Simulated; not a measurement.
YSiNO$_{2}$:
```cif
data_NO2SiY
_chemical_formula_sum 'Y1 Si1 N1 O2'
_space_group_name_H-M_alt 'P4/mmm'
_space_group_IT_number 123
_space_group_name_Hall '-P 4 2'
_cell_length_a 3.57481
_cell_length_b 3.57481
_cell_length_c 3.68476
_cell_angle_alpha 90.000
_cell_angle_beta 90.000
_cell_angle_gamma 90.000
loop_
_atom_site_label
_atom_site_type_symbol
_atom_site_symmetry_multiplicity
_atom_site_Wyckoff_symbol
_atom_site_fract_x
_atom_site_fract_y
_atom_site_fract_z
_atom_site_occupancy
Y1 Y 1 b 0.00000 0.00000 0.50000 1
Si1 Si 1 c 0.50000 0.50000 0.00000 1
N1 N 1 d 0.50000 0.50000 0.50000 1
O1 O 2 f 0.00000 0.50000 0.00000 1
```

Relaxed at zero pressure with PBEsol (plane waves, PAW).

Problem. The volume is lowered by 9 % and shape and atoms relax at that volume. What pressure results, and how do the axes share the change?

Solution. 29.3 GPa; a -3.1 %, b -3.1 %, c -3.2 %; the energy rises by 72 meV/atom.

Problem. The gap sampled on the k-mesh is 1.51 eV before. And after?

Solution. 1.42 eV.

The new structure, in which symmetry fixes all atomic positions: 
Space group P4/mmm (No. 123); a = b = 3.4654 Å, c = 3.5682 Å, α = β = γ = 90.00°

| atom | site | symmetry | x | y | z |
|---|---|---|---|---|---|
| Y | 1b | 4/mmm | 0.0000 | 0.0000 | 0.5000 |
| Si | 1c | 4/mmm | 0.5000 | 0.5000 | 0.0000 |
| N | 1d | 4/mmm | 0.5000 | 0.5000 | 0.5000 |
| O | 2f | mmm. | 0.0000 | 0.5000 | 0.0000 |

The phase is kept; no other phase was compared at this pressure.

The start of the workflow was typed in or built on a structure type; neither database checked (COD, Materials Project) lists it. COD files the formula under space group No. 15, 63, so this cell is another polymorph or a model. Whether it is the stable phase at ambient conditions was not checked. Symmetry was held in the PBEsol relaxation. At this level the phase is dynamically unstable (imaginary phonons). The run is not spin-polarised. Spin–orbit coupling is left out wherever it is not named.

Potentials: the earlier of the program's two PAW sets. The files were generated under PBE; for other functionals the program regenerates the frozen cores, and for LDA and PBEsol the local potential too.
